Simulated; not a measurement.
The relaxed structure here is a generated cell of BP: the first start was made by placing the elements on the sites of a structure type, and the end was not matched to a known phase here, so it may be hypothetical. Known forms of BP include space group No. 216.

The end point of a relaxation of BP. Space group P2 (No. 3). Calculation: r2SCAN (plane waves to 500 eV, PAW, scalar-relativistic).

```xyz
8
Lattice="5.0885 0.0000 0.0000 0.0000 3.3129 0.0000 -0.5021 0.0000 5.7507" Properties=species:S:1:pos:R:3 pbc="T T T"
B      0.0000     1.6208     0.0000
B     -0.2511     1.6508     2.8753
B      2.1802     0.5563     1.9811
B      2.4062     0.5563     3.7695
P      1.1168     2.2279     1.5674
P      0.5732     0.7211     4.3465
P      4.0131     0.7211     1.4041
P      3.4695     2.2279     4.1832
```

| Item | Value |
|---|---|
| Volume per atom | 12.12 Å³ |
| Density | 2.86 g/cm³ |
| Band gap | zero (metallic) |
| Density of states at the Fermi level | about 0.22 states/eV/atom (0.05 eV Fermi–Dirac broadening, 9×14×8 k-mesh) |
| Shortest distances | B–B 1.80 Å; B–P 1.93 Å; P–P 2.67 Å |
| k-mesh | 9×14×8 |

Band energies at high-symmetry points (eV from the Fermi level; labels of this space group; no spin-orbit coupling), from −5 eV up to about 4.5 eV:

| point | energies |
|---|---|
| Γ | -4.07 -3.72 -2.36 -2.18 -1.71 -0.80 -0.78 0.57 1.03 2.77 3.78 4.05 4.17 |
| Z | -4.87 -4.32 -3.67 -3.30 -2.06 -1.93 -1.89 2.34 2.47 |
| D | -4.68 -3.99 -3.77 -2.27 -1.00 -0.77 2.67 3.19 3.40 3.56 |
| B | -3.96 -3.30 -3.03 -2.58 -2.09 -0.97 -0.92 0.75 1.08 2.12 3.25 3.37 3.86 4.11 |
| A | -4.57 -4.33 -3.73 -3.01 -2.87 -1.95 -0.86 -0.48 -0.44 2.06 2.75 3.35 4.06 |
| E | -4.97 -4.80 -3.33 -2.97 -2.86 -2.80 -2.12 -0.11 0.06 1.94 2.44 2.64 3.18 3.84 4.33 |
| C2 | -4.82 -3.63 -2.98 -2.48 -1.49 -0.59 0.87 2.56 3.37 3.51 4.53 |
| Y2 | -4.58 -4.19 -3.42 -2.98 -2.23 -2.16 -0.99 -0.83 -0.43 0.21 1.38 2.77 3.99 4.08 4.43 |

The calculation was run without spin polarisation, so magnetic states were not tested.

It was reached from a disturbed copy of a P4₂/mmc (No. 131) cell, against which it lies -0.43 eV/atom.
